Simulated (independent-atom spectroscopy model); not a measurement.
# X-ray reflectivity of Co / InSb / GaN / Al / InP

Simulated: specular X-ray reflectivity by Parratt recursion with Névot-Croce roughness and Henke factors; no beam divergence or background; θ is the grazing angle of incidence, not 2θ. Photon energy 6930.3 eV; layers from the top.

```
layer  density (g/cm³)  thickness (nm)  roughness of its top (nm)
   Co              8.1            11.2                       0.63
 InSb             5.71            4.03                       0.29
  GaN             5.51            5.13                       0.45
   Al             2.68            15.4                       0.83
  InP             4.81       substrate                       0.97
```

(θ (°), log₁₀ R): (0.080, 0.00), (0.110, -0.01), (0.140, -0.01), (0.170, -0.01), (0.200, -0.01), (0.230, -0.01), (0.260, -0.02), (0.290, -0.02), (0.320, -0.03), (0.350, -0.03), (0.380, -0.06), (0.410, -0.14), (0.440, -0.26), (0.470, -0.42), (0.500, -0.73), (0.530, -0.94), (0.560, -1.06), (0.590, -1.42), (0.620, -2.47), (0.650, -2.24), (0.680, -1.78), (0.710, -1.72), (0.740, -1.74), (0.770, -1.74), (0.800, -1.81), (0.830, -2.06), (0.860, -2.52), (0.890, -2.78), (0.920, -2.60), (0.950, -2.59), (0.980, -2.83), (1.010, -3.13), (1.040, -3.15), (1.070, -3.12), (1.100, -3.17), (1.130, -3.06), (1.160, -2.86), (1.190, -2.76), (1.220, -2.81), (1.250, -3.00)

The reflectivity stays below one half from 0.47° on. Away from its ends the grid shows 4 minima deeper than 0.02 in log₁₀ R, and log₁₀ R is -3.0 at 1.25°.
